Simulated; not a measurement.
**Pressure against volume in InAs**

The cell was reached from a generator's guess, though it ends in a space group that the part of the Crystallography Open Database at hand lists for this formula.

Theory: DFT PBE, scalar-relativistic, plane waves, PAW. Cutoff 420 eV, Γ-centred 14×14×14 mesh (2-atom cell), Gaussian smearing of 0.10 eV, no spin polarisation.

```
CELL_PARAMETERS angstrom
0.00000 3.09313 3.09313
3.09313 0.00000 3.09313
3.09313 3.09313 0.00000
ATOMIC_POSITIONS crystal
In 0.25000 0.25000 0.25000
As 0.50000 0.50000 0.50000
```

The cell was set to several volumes, with shape and atoms relaxed at each where symmetry leaves them free. Pressure is positive in compression, and energies count from the lowest row.

```
row  V (Å³/atom)  P (GPa)  ΔE (meV/atom)  gap on mesh (eV)
  1       26.042     8.40           82.5              0.11
  2       26.930        ?              ?                 ?
  3       27.818     3.48           18.2              0.00
  4       28.706     1.59            4.3              0.00
  5       29.593     0.00            0.0              0.00
  6       30.481    -1.33            3.8              0.00
  7       31.369    -2.45           14.4              0.00
  8       32.553    -3.67           37.1              0.00
```

Question: Find B = −V·ΔP/ΔV from rows 4 and 6 and from rows 1 and 3, and from the two its slope B′ and its value B0 at zero pressure.

Answer: Rows 4 and 6 give −(28.706 + 30.481)/2 × (-1.33 − (1.59))/(30.481 − 28.706) = 48.7 GPa at a mean pressure of 0.13 GPa. Rows 1 and 3 give −(26.042 + 27.818)/2 × (3.48 − (8.40))/(27.818 − 26.042) = 74.6 GPa at a mean pressure of 5.94 GPa. So B′ = (74.6 − 48.7)/(5.94 − (0.13)) = 4.46 and B0 = 48.7 − 4.46 × (0.13) = 48.1 GPa. A third-order Birch–Murnaghan fit to all the energies gives B0 = 48.4 GPa and B′ = 4.8.

Question: Estimate the pressure and energy of row 2.

Answer: From row 5, V0 = 29.593 × (1 + (0.00)/48.1) = 29.593 Å³/atom. Murnaghan's form P = (B0/B′)·[(V0/V)^B′ − 1] gives (48.1/4.46) × [(29.593/26.930)^4.46 − 1] = 5.64 GPa; the computed pressure is 5.73 GPa, so the estimate is off by -0.09 GPa. The work of compression from row 3, with the mean of the two pressures, gives ΔE = 18.2 + (5.64 + 3.48)/2 × (27.818 − 26.930)/160.2 × 1000 = 43.5 meV/atom (1 eV/Å³ = 160.2 GPa); the computed value is 43.5 meV/atom. It has no gap on its mesh.

The zero gap may come from the functional, which often closes small gaps. All volumes keep the k mesh of the relaxed cell. A later test with randomly moved atoms came back to the same energy, though modes that don't fit the test's cell weren't probed.

Wall time of the runs, where recorded: PBE fixed-volume relaxation (7 runs, 2 atoms), 35 to 48 s each; PBE cell relaxation (2 runs, 2 to 4 atoms), 40 s to 1.7 min each. They ran on one thread of Arm Neoverse V2. Launch command: `dft run input.yaml --threads 1 --pin off --max-ram 2560MiB --backend cpu --events-out ev --progress --plain --runs-dir out`. Each time covers all that its run computed. The hosts were shared, and the program was a development build.
